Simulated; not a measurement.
MgS (rock salt)

```cif
data_Mg4S4
_chemical_formula_sum 'Mg4 S4'
_space_group_name_H-M_alt 'Fm-3m'
_space_group_IT_number 225
_space_group_name_Hall '-F 4 2 3'
_cell_length_a 5.22972
_cell_length_b 5.22972
_cell_length_c 5.22972
_cell_angle_alpha 90.000
_cell_angle_beta 90.000
_cell_angle_gamma 90.000
loop_
_atom_site_label
_atom_site_type_symbol
_atom_site_symmetry_multiplicity
_atom_site_Wyckoff_symbol
_atom_site_fract_x
_atom_site_fract_y
_atom_site_fract_z
_atom_site_occupancy
Mg1 Mg 4 b 0.50000 0.50000 0.50000 1
S1 S 4 a 0.00000 0.00000 0.00000 1
```
(The calculation used a cell of 2 atoms; values per cell refer to that cell.)

The relaxed cell is deformed in two ways at once: its volume V is scaled, and at that volume it is stretched along z (the c axis of the conventional cell) so that c/a changes. Fractional atomic positions are held.

Method: PBE (plane waves to 420 eV, PAW, scalar-relativistic). k mesh 11×11×11 (Γ-centred), Fermi-Dirac smearing 0.05 eV. Compression counts positive. MgS was relaxed with its symmetry unable to fall. The relaxation of MgS began in P3_121 and ended in this group.

Changes of σzz (GPa) from the point V/V₀ = 1.000, (c/a)/(c/a)₀ = 1.000 when one coordinate moves alone (two changes are said to add if the coupling is within 5 % of the smaller one, nearly so within 20 %):

```json
[
 {"point": "V/V₀ = 1.000, (c/a)/(c/a)₀ = 0.920", "change": "7.40"},
 {"point": "V/V₀ = 1.000, (c/a)/(c/a)₀ = 0.960", "change": "3.09"},
 {"point": "V/V₀ = 0.960, (c/a)/(c/a)₀ = 1.000", "change": "3.28"},
 {"point": "V/V₀ = 0.980, (c/a)/(c/a)₀ = 1.000", "change": "1.56"},
 {"point": "V/V₀ = 1.020, (c/a)/(c/a)₀ = 1.000", "change": "-1.41"},
 {"point": "V/V₀ = 1.040, (c/a)/(c/a)₀ = 1.000", "change": "-2.68"},
 {"point": "V/V₀ = 1.000, (c/a)/(c/a)₀ = 1.040", "change": "-2.17"},
 {"point": "V/V₀ = 1.000, (c/a)/(c/a)₀ = 1.080", "change": "-3.65"}
]
```

What is the change at V/V₀ = 0.980, (c/a)/(c/a)₀ = 1.080, where both move, and how far is it from the sum?

The sum of the single changes is 1.56 + (-3.65) = -2.09; the calculation gives -2.61, so the coupling contributes -0.52 (over 20 % of the smaller single change, not additive).

Do the two effects add at V/V₀ = 0.960, (c/a)/(c/a)₀ = 0.920? Give the computed change.

The sum of the single changes is 3.28 + (7.40) = 10.68; the calculation gives 12.30, so the coupling contributes 1.62 (over 20 % of the smaller single change, not additive).

(Under strain, the slope of the energy per volume gives the stress and its curvature an elastic modulus.)
